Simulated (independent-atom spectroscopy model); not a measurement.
## X-ray reflectivity of In / LiF / Ta / AlN / SiC

Simulated: specular X-ray reflectivity by Parratt recursion with Névot-Croce roughness and Henke factors; no beam divergence or background; θ is the grazing angle of incidence, not 2θ. Photon energy 10000 eV; layers from the top.

```
layer  density (g/cm³)  thickness (nm)  roughness of its top (nm)
   In             6.42            31.2                       0.84
  LiF             2.63            2.95                       0.23
   Ta            16.32            2.07                       0.36
  AlN              3.1            5.18                       0.11
  SiC             3.21       substrate                       0.15
```

(θ (°), log₁₀ R): (0.070, -0.02), (0.090, -0.02), (0.110, -0.03), (0.130, -0.03), (0.150, -0.04), (0.170, -0.05), (0.190, -0.06), (0.210, -0.07), (0.230, -0.10), (0.250, -0.14), (0.270, -0.27), (0.290, -0.68), (0.310, -0.89), (0.330, -1.33), (0.350, -1.05), (0.370, -1.42), (0.390, -2.49), (0.410, -1.32), (0.430, -1.27), (0.450, -1.83), (0.470, -2.20), (0.490, -1.46), (0.510, -1.38), (0.530, -1.69), (0.550, -2.11), (0.570, -1.71), (0.590, -1.51), (0.610, -1.62), (0.630, -1.95), (0.650, -2.00), (0.670, -1.75), (0.690, -1.70), (0.710, -1.87), (0.730, -2.13), (0.750, -2.08), (0.770, -1.93), (0.790, -1.94), (0.810, -2.13), (0.830, -2.33), (0.850, -2.27), (0.870, -2.17), (0.890, -2.22), (0.910, -2.42), (0.930, -2.58), (0.950, -2.52), (0.970, -2.46), (0.990, -2.54), (1.010, -2.76), (1.030, -2.89), (1.050, -2.82), (1.070, -2.79), (1.090, -2.90), (1.110, -3.12), (1.130, -3.19), (1.150, -3.11), (1.170, -3.10), (1.190, -3.23), (1.210, -3.39), (1.230, -3.40), (1.250, -3.31)

The reflectivity stays below one half from 0.29° on. Away from its ends the grid shows 11 minima deeper than 0.02 in log₁₀ R, and log₁₀ R is -3.3 at 1.25°.
